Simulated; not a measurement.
## Computed properties of NiO

NiO:
```yaml
crystal:
  lattice:
    - [1.47458, 0.85135, 4.79581]
    - [-1.47458, 0.85135, 4.79581]
    - [0.00000, -1.70270, 4.79581]
  atoms:
    - { symbol: Ni, position: [0.00000, 0.00000, 0.00000] }
    - { symbol: O, position: [0.75000, 0.75000, 0.75000] }
    - { symbol: Ni, position: [0.50000, 0.50000, 0.50000] }
    - { symbol: O, position: [0.25000, 0.25000, 0.25000] }
```
The run is spin-polarised; directions of the spins, atom by atom: ↑ 0 ↓ 0.

Space group R-3m (No. 166), nearly rock salt; conventional cell a = 2.949 Å, b = 2.949 Å, c = 7.194 Å, α = 90.00°, β = 90.00°, γ = 120.00°.

Method: plane-wave PAW r²SCAN. Geometry: relaxed at this level of theory. Other levels are named where they apply.

### Cell and energy

- Volume per atom = 9.03 Å³
- Density = 6.87 g/cm³
- Formation energy from the elements (no fitted shifts) = -1.15 eV/atom

### Electronic structure

- Band gap: 2.39 eV (indirect)
- Valence-band maximum: off the standard path, at k = (0.198, 0.349, 0.349) in fractions of the reciprocal vectors
- Conduction-band minimum: off the standard path, at k = (0.266, 0.266, 0.479) in fractions of the reciprocal vectors
- Direct gap at the conduction-band minimum: 2.61 eV
- Electron effective mass: 0.97, 1.1, 1.2 mₑ (principal values)
- Hole effective mass: 0.77, 0.90, 6.8 mₑ (principal values)

### Magnetism

Magnetic order: antiferromagnetic
Net moment: 0.00 μB per atom

### Mechanics

Bulk modulus (Birch–Murnaghan fit): 2170 kbar
Pressure derivative B′: 4.4
Mechanical stability: stable (all eigenvalues of C positive)
Hill bulk and shear moduli: 217 and 101 GPa
Young's modulus: 262 GPa
Poisson's ratio: 0.30
Debye temperature from the elastic constants: 611 K

### Charges

* **Bader charges**: Ni +1.25, O -1.25 e

The cell lies within 0.08 Å of space group Fm-3m (rock salt), so the lower symmetry may be a remainder of the relaxation or due to the spin order. Symmetry was held in the r²SCAN relaxation, as lowered by the spin order. Spin order of the final state: antiferromagnetic, chosen from 3 collinear starts compared on coarse meshes (ties went to the first, and starts can fall back to one state), not a proven ground state. Textbook magnetic order: antiferromagnetic. Other orbital occupations within this spin state were not tried. No Hubbard U is applied. Point labels and valley counts follow the cell and symmetry of the run, lower than the named group. The references are the lowest solids computed at this level, not always the standard phases (solids in place of the gases).

Potentials: the earlier of the program's two PAW sets. The files were generated under PBE; for other functionals the program regenerates the frozen cores, and for LDA and PBEsol the local potential too.
